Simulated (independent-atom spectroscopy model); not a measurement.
Angle-resolved photoemission from 8.1 nm TiN on Al₂O₃

Calculated: angle-resolved photoelectron peak ratio of a uniform film on a substrate, with effective attenuation lengths from TPP-2M inelastic mean free paths (nominal band gaps) corrected for elastic scattering by the single-scattering albedo, Dirac-Hartree-Slater cross sections, magic-angle geometry in the dipole approximation. Angles are from the surface normal. Film TiN (4.82 g/cm³) on Al₂O₃ (3.95 g/cm³), photon energy 9251.7 eV, peaks Ti 1s (film) and Al 1s (substrate).

Attenuation lengths: 5.88 nm for the film peak in the film, 9.82 nm for the substrate peak in the film and 12.7 nm in the substrate.

The ratio is R = R∞·[1 − exp(−d/(L_f cos θ))]/exp(−d/(L_s cos θ)), with L_f and L_s the first two lengths and R∞ = 3.370 the ratio of the bulk signals, which holds the third.

```
emission angle (°)  film/substrate ratio
                 0                  5.75
                10                  5.86
                20                  6.24
                30                  6.95
                40                  8.25
                45                  9.28
                50                  10.7
                55                  12.9
```
